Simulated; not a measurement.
Starting cell, PbS (rock salt):

```yaml
crystal:
  lattice:
    - [0.00000, 5.90270, 5.90270]
    - [2.95135, 2.95135, 5.90270]
    - [2.95135, 2.95135, 0.00000]
  atoms:
    - { symbol: Pb, position: [0.00000, 0.50000, 0.50000] }
    - { symbol: Pb, position: [0.50000, 0.50000, 0.50000] }
    - { symbol: S, position: [0.00000, 0.00000, 0.00000] }
    - { symbol: S, position: [0.50000, 0.00000, 0.00000] }
```

A phonon eigenvector at X = (0.5, 0.5, 0.0) is frozen into this cell: atom i moves by Q times the vector below, so Q is the largest atomic displacement, in Å. The cell is held. It is one choice among 2 degenerate patterns. (q is in reciprocal vectors of the primitive cell; the cell shown is doubled to hold the pattern.)

```json
[
 {"atom": "Pb1", "x": "0.000", "y": "1.000", "z": "0.000"},
 {"atom": "Pb2", "x": "0.000", "y": "-1.000", "z": "0.000"},
 {"atom": "S3", "x": "0.000", "y": "-0.426", "z": "0.000"},
 {"atom": "S4", "x": "0.000", "y": "0.426", "z": "0.000"}
]
```

The numbers are results of PBEsol (plane waves to 420 eV, PAW, scalar-relativistic), not measurements. k mesh 10×10×10 (Γ-centred), Fermi-Dirac smearing 0.05 eV. Energies are smeared free energies. PbS was relaxed with its symmetry unable to fall. Spin-orbit coupling is left out, though Pb is heavy. The relaxation of PbS began in P3_121 and ended in this group. The zero of ΔE is the undisplaced structure.

Task: What ΔE (eV/cell) does the calculation give at Q (Å) = -0.050, -0.017, 0.017, 0.083, 0.100?

Result: 
| Q (Å) | ΔE (eV/cell) |
|---|---|
| -0.050 | 0.0033 |
| -0.017 | 0.0004 |
| 0.017 | 0.0004 |
| 0.083 | 0.0093 |
| 0.100 | 0.0135 |

(For displaced atoms, the force is minus the slope of the energy, and its curvature is a force constant, which sets phonon frequencies.)
